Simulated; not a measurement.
Relaxed candidate structures of K:

**A**
```xyz
4
Lattice="4.4585 0.0000 0.0000 0.0000 8.9572 0.0000 -0.0282 0.0000 7.7486" Properties=species:S:1:pos:R:3 pbc="T T T"
K     -0.0141     4.4786     3.8743
K      2.2152     0.0000     3.8743
K      2.2293     6.6666     0.0000
K      2.2293     2.2905     0.0000
```

**B**
```cif
data_K2
_chemical_formula_sum 'K2'
_space_group_name_H-M_alt 'P 1'
_space_group_IT_number 1
_cell_length_a 6.87473
_cell_length_b 6.87473
_cell_length_c 6.87473
_cell_angle_alpha 60.000
_cell_angle_beta 60.000
_cell_angle_gamma 60.000
loop_
_space_group_symop_operation_xyz
  'x, y, z'
loop_
_atom_site_label
_atom_site_type_symbol
_atom_site_fract_x
_atom_site_fract_y
_atom_site_fract_z
_atom_site_occupancy
K1 K 0.75000 0.75000 0.75000 1
K2 K 0.50000 0.50000 0.50000 1
```

**C**
```xyz
1
Lattice="4.3016 0.0000 0.0000 0.0000 4.3016 0.0000 0.0000 0.0000 4.3016" Properties=species:S:1:pos:R:3 pbc="T T T"
K      0.0000     0.0000     0.0000
```

**D**
```cif
data_K2
_chemical_formula_sum 'K2'
_space_group_name_H-M_alt 'P 1'
_space_group_IT_number 1
_cell_length_a 6.28684
_cell_length_b 6.28684
_cell_length_c 6.28684
_cell_angle_alpha 97.445
_cell_angle_beta 97.445
_cell_angle_gamma 137.803
loop_
_space_group_symop_operation_xyz
  'x, y, z'
loop_
_atom_site_label
_atom_site_type_symbol
_atom_site_fract_x
_atom_site_fract_y
_atom_site_fract_z
_atom_site_occupancy
K1 K 0.75000 0.25000 0.50000 1
K2 K 0.00000 0.00000 0.00000 1
```

**E**
```xyz
4
Lattice="4.7528 0.0000 0.0000 -2.3764 4.1161 0.0000 0.0000 0.0000 15.7221" Properties=species:S:1:pos:R:3 pbc="T T T"
K      0.0000     0.0000     0.0000
K      0.0000     0.0000     7.8611
K      0.0000     2.7441     3.9305
K      2.3764     1.3720    11.7916
```

Problem. Order them by energy per atom (lowest first) at the level r2SCAN (plane waves to 500 eV, PAW, scalar-relativistic).

Solution. E (reference), A (+0.02 eV/atom), D (+0.06 eV/atom), C (+0.11 eV/atom), B (+0.34 eV/atom)

The lowest structure calculated, Fm-3m, cF4, fcc (Cu type), is not among these; it lies under 0.01 eV/atom below the lowest of them. Probably no minimum, since a slightly shaken restart fell lower: P2/m (nearly Pmmm), mP4 (by 0.03 eV/atom, to C2/m); Fd-3m, cF8, diamond type (by 0.34 eV/atom, to C2/m); Pm-3m, cP1, simple cubic type (by 0.11 eV/atom, to I4/mmm); I4₁/amd, tI4, AFLOW prototype A_tI4_141_a (A5, as in Sn) (by 0.06 eV/atom, to C2/m). Each run could gain symmetry but not lose that of its start, so entries can be saddle points. All of these are generated cells (placed on structure types, drawn at random, substituted or restacked) that were not matched to a known phase here. Energies are at zero temperature and pressure, without zero-point motion. No spin polarisation in the result.
